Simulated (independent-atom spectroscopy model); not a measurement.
Simulated for a thin foil from relativistic binary-encounter-Bethe cross sections with tabulated yields, Coster-Kronig feeding and branching; no absorption or detector response. Only a fixed set of main lines is modelled (Kα, Kβ; from Sc Lℓ, Lη, Lα, Lβ1-4,6,15, Lγ1-3; from Gd Mα and Mβ, which are rough), and Siegbahn partners within 80 eV are merged at their weighted mean. Lines under 0.5 % are left out. Conditions: 300 keV beam, spectrum up to 20 keV.

Q: Every element of the compound shows at least one peak. Which elements are present, and in what ratio?

```tsv
energy (keV)	relative intensity
0.811	2.1
0.831	0.51
0.929	34.5
0.949	8.9
0.957	5.2
0.984	2.2
1.023	1.7
1.098	100.0
1.125	45.6
1.185	19.1
1.193	5.6
1.217	7.6
5.362	1.4
6.054	34.6
6.687	3.0
6.713	15.6
6.832	4.3
7.102	5.9
7.790	2.7
8.041	35.0
8.098	1.8
8.905	4.7
9.243	98.2
10.263	13.8
```

In this model the signal per atom, relative to the largest, is 1.00 for the peak at 8.041, 0.953 for the peak at 1.098, 0.989 for the peak at 6.054.

A: GdGa₃Cu. Assignments: 0.811 Cu Lℓ, 0.831 Cu Lη, 0.929 Cu Lα1,2, 0.949 Cu Lβ1, 0.957 Ga Lℓ, 0.984 Ga Lη, 1.023 Cu Lβ3,4, 1.098 Ga Lα1,2, 1.125 Ga Lβ1, 1.185 Gd Mα1,2, 1.193 Ga Lβ3,4, 1.217 Gd Mβ, 5.362 Gd Lℓ, 6.054 Gd Lα1,2, 6.687 Gd Lβ4, 6.713 Gd Lβ1, 6.832 Gd Lβ3, 7.102 Gd Lβ2,15, 7.790 Gd Lγ1, 8.041 Cu Kα1,2, 8.098 Gd Lγ2,3, 8.905 Cu Kβ1,3, 9.243 Ga Kα1,2, 10.263 Ga Kβ1,3. Intensity over signal per atom gives Cu 35.0/1.00 ≈ 35, Ga 100.0/0.953 ≈ 100, Gd 34.6/0.989 ≈ 35, in the ratio 1 : 3 : 1.
